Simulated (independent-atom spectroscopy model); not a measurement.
**X-ray reflectivity of CeO₂ / Sc / GaAs**

Simulated: specular X-ray reflectivity by Parratt recursion with Névot-Croce roughness and Henke factors; no beam divergence or background; θ is the grazing angle of incidence, not 2θ. Photon energy 8047.8 eV; layers from the top.

```tsv
layer	density (g/cm³)	thickness (nm)	roughness of its top (nm)
CeO₂	6.38	32.2	0.7
Sc	2.67	9.94	0.66
GaAs	5.32	substrate	0.84
```

(θ (°), log₁₀ R): (0.070, -0.03), (0.090, -0.03), (0.110, -0.04), (0.130, -0.05), (0.150, -0.06), (0.170, -0.07), (0.190, -0.08), (0.210, -0.10), (0.230, -0.12), (0.250, -0.14), (0.270, -0.16), (0.290, -0.20), (0.310, -0.27), (0.330, -0.39), (0.350, -0.64), (0.370, -0.82), (0.390, -0.92), (0.410, -1.21), (0.430, -1.43), (0.450, -1.43), (0.470, -1.50), (0.490, -1.61), (0.510, -1.75), (0.530, -1.99), (0.550, -2.16), (0.570, -2.01), (0.590, -1.89), (0.610, -2.00), (0.630, -2.41), (0.650, -2.91), (0.670, -2.46), (0.690, -2.20), (0.710, -2.25), (0.730, -2.56), (0.750, -3.17), (0.770, -3.06), (0.790, -2.71), (0.810, -2.64), (0.830, -2.77), (0.850, -3.03), (0.870, -3.25), (0.890, -3.30), (0.910, -3.29), (0.930, -3.23), (0.950, -3.14), (0.970, -3.12), (0.990, -3.28), (1.010, -3.69), (1.030, -4.10), (1.050, -3.60), (1.070, -3.31), (1.090, -3.28), (1.110, -3.50), (1.130, -4.07), (1.150, -4.57), (1.170, -3.89), (1.190, -3.63), (1.210, -3.64), (1.230, -3.85), (1.250, -4.26)

The reflectivity stays below one half from 0.33° on. Away from its ends the grid shows 6 minima deeper than 0.02 in log₁₀ R, and log₁₀ R is -4.3 at 1.25°.
